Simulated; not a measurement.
Bi (diamond, Fd-3m) at seven volumes, PBEsol (plane waves, PAW), scaled uniformly. One row is withheld.

```json
[
 {"V (Å³/atom)": "41.855", "P (GPa)": "3.79"},
 {"V (Å³/atom)": "43.235", "P (GPa)": "2.31"},
 {"V (Å³/atom)": "44.615", "P (GPa)": "1.06"},
 {"V (Å³/atom)": "45.995", "P (GPa)": "0.00"},
 {"V (Å³/atom)": "47.375", "P (GPa)": "-0.90"},
 {"V (Å³/atom)": "48.754", "P (GPa)": "-1.66"},
 {"V (Å³/atom)": "50.134", "P (GPa)": "?"}
]
```

Problem. Fit the shown pressures and predict the withheld one.

Solution. P = (3/2)B₀(x^(7/2) − x^(5/2))[1 + (3/4)(B′ − 4)(x − 1)] with x = (V₀/V)^(2/3). Least squares on the six rows gives V₀ = 45.994 Å³/atom, B₀ = 32.5 GPa, B′ = 4.50. At V = 50.134, x = 0.9442 and P = -2.31 GPa. The run itself gave -2.31 GPa.

The start of the workflow was typed in or built on a structure type; neither database checked (COD, Materials Project) lists it. It is not the phase usual at ambient conditions (space group No. 166). The cell was relaxed with PBEsol under the symmetry of its start. At this level the phase is mechanically unstable. Scalar-relativistic: spin–orbit coupling is off unless named, which matters more the heavier the elements.

Potentials: the earlier of the program's two PAW sets. The files were generated under PBE; for other functionals the program regenerates the frozen cores, and for LDA and PBEsol the local potential too.
